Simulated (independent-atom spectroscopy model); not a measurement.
# X-ray reflectivity of Ag / Al / WSe₂ / Si

Calculated: specular X-ray reflectivity by Parratt recursion with Névot-Croce roughness and Henke factors; no beam divergence or background; θ is the grazing angle of incidence, not 2θ. Photon energy 6930.3 eV; layers from the top.

| layer | density (g/cm³) | thickness (nm) | roughness of its top (nm) |
| --- | --- | --- | --- |
| Ag | 9.73 | 37.4 | 0.11 |
| Al | 2.62 | 51.8 | 0.58 |
| WSe₂ | 9.09 | 1.71 | 0.45 |
| Si | 2.33 | substrate | 0.57 |

```csv
θ (°),log₁₀ R
0.06,-0.01
0.07,-0.01
0.08,-0.02
0.09,-0.02
0.1,-0.02
0.11,-0.02
0.12,-0.03
0.13,-0.03
0.14,-0.03
0.15,-0.03
0.16,-0.03
0.17,-0.04
0.18,-0.04
0.19,-0.04
0.2,-0.04
0.21,-0.05
0.22,-0.05
0.23,-0.05
0.24,-0.06
0.25,-0.06
0.26,-0.06
0.27,-0.07
0.28,-0.07
0.29,-0.07
0.3,-0.08
0.31,-0.08
0.32,-0.09
0.33,-0.09
0.34,-0.10
0.35,-0.10
0.36,-0.11
0.37,-0.11
0.38,-0.12
0.39,-0.13
0.4,-0.14
0.41,-0.15
0.42,-0.16
0.43,-0.18
0.44,-0.19
0.45,-0.22
0.46,-0.24
0.47,-0.28
0.48,-0.33
0.49,-0.40
0.5,-0.48
0.51,-0.56
0.52,-0.62
0.53,-0.68
0.54,-0.78
0.55,-0.90
```

The reflectivity stays below one half from 0.48° on. Away from its ends the grid shows no minima deeper than 0.02 in log₁₀ R, and log₁₀ R is -0.9 at 0.55°.
